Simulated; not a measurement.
**Property card for TaRu**

TaRu:
```cif
data_RuTa
_chemical_formula_sum 'Ru1 Ta1'
_space_group_name_H-M_alt 'P 1'
_space_group_IT_number 1
_cell_length_a 3.65503
_cell_length_b 3.65503
_cell_length_c 3.65503
_cell_angle_alpha 60.000
_cell_angle_beta 60.000
_cell_angle_gamma 60.000
loop_
_space_group_symop_operation_xyz
  'x, y, z'
loop_
_atom_site_label
_atom_site_type_symbol
_atom_site_fract_x
_atom_site_fract_y
_atom_site_fract_z
_atom_site_occupancy
Ru1 Ru 0.00000 0.00000 0.00000 1
Ta1 Ta 0.50000 0.50000 0.50000 1
```

Space group Fm-3m (No. 225), rock salt; conventional cell a = b = c = 5.1690 Å, α = β = γ = 90.00°.

Method: DFT-r²SCAN with PAW potentials. Geometry: relaxed at this level of theory. Other levels are named where they apply.

### Cell and energy

| Property | Result |
|---|---|
| Volume per atom | 17.26 Å³ |
| Density | 13.56 g/cm³ |
| Formation energy from the elements (no fitted shifts) | 0.33 eV/atom |

### Electronic structure

| Item | Value |
|---|---|
| Electronic character | metallic (no gap) |
| Density of states at the Fermi level | 0.62 states/eV per atom (mean over ±0.08 eV) |
| Gap with spin–orbit coupling | none (metallic) |

### Mechanics

| Property | Value |
|---|---|
| Bulk modulus (Birch–Murnaghan fit) | 214 GPa |
| Pressure derivative B′ | 4.3 |
| Elastic constants (relaxed ions, GPa) | C11 = 392, C12 = 126, C44 = -19.3 |
| Mechanical stability | unstable (C has a negative eigenvalue) |

### Charges

| Property | Value |
|---|---|
| Bader charges | Ru -1.26, Ta +1.26 e |

The start of the workflow was typed in or built on a structure type; neither database checked (COD, Materials Project) lists it. COD files the formula under space group No. 123, 221, so this rock-salt cell is a hypothetical model. The r²SCAN relaxation kept the symmetry of its start. No spin polarisation was allowed. Its formation energy is positive at this level, so it is unstable against the elements, and with its negative C44 it is not even metastable. As this level gives no gap, shear constants depend on the k-mesh and smearing (Fermi–Dirac, 0.1 eV here). The references are hcp Ru and bcc Ta at this level. Scalar-relativistic: spin–orbit coupling is off unless named, which matters more the heavier the elements.

Potentials: the earlier of the program's two PAW sets. The files were generated under PBE; for other functionals the program regenerates the frozen cores, and for LDA and PBEsol the local potential too.
